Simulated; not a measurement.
Given:

PbS (rock salt)

```
PbS
1.0
    0.00000     6.00905     6.00905
    3.00453     0.00000     3.00453
    3.00453     3.00453     0.00000
Pb S
2 2
Direct
  0.00000   0.00000   0.00000
  0.50000   0.00000   0.00000
  0.25000   0.50000   0.50000
  0.75000   0.50000   0.50000
```

A phonon eigenvector at L = (0.5, 0.0, 0.0) is frozen into this cell: atom i moves by Q times the vector below, so Q is the largest atomic displacement, in Å. The cell is held. (q is in reciprocal vectors of the primitive cell; the cell shown is doubled to hold the pattern.)

```csv
atom,x,y,z
S3,0.577,-0.577,-0.577
S4,-0.577,0.577,0.577
```

Atoms not listed stay in place.

Method: PBE (plane waves to 420 eV, PAW, scalar-relativistic). k mesh 5×10×10 (Γ-centred), Fermi-Dirac smearing 0.05 eV. Energies are smeared free energies. PbS was relaxed with its symmetry unable to fall. Spin-orbit coupling is left out, though Pb is heavy. The relaxation of PbS began in Pnma and ended in this group. The zero of ΔE is the undisplaced structure.

The scan covers Q from -0.180 to 0.180 Å in 13 points.

Which space group does the distorted structure have?

R-3m (No. 166), lowered from Fm-3m.

What is the energy change at Q = 0.180 Å?

193.2 meV/cell.

What harmonic wavenumber does the curvature at Q = 0 give?

226 cm⁻¹.

(A displaced cell: forces are minus the slopes of the energy, force constants its curvatures, and phonons follow from these.)
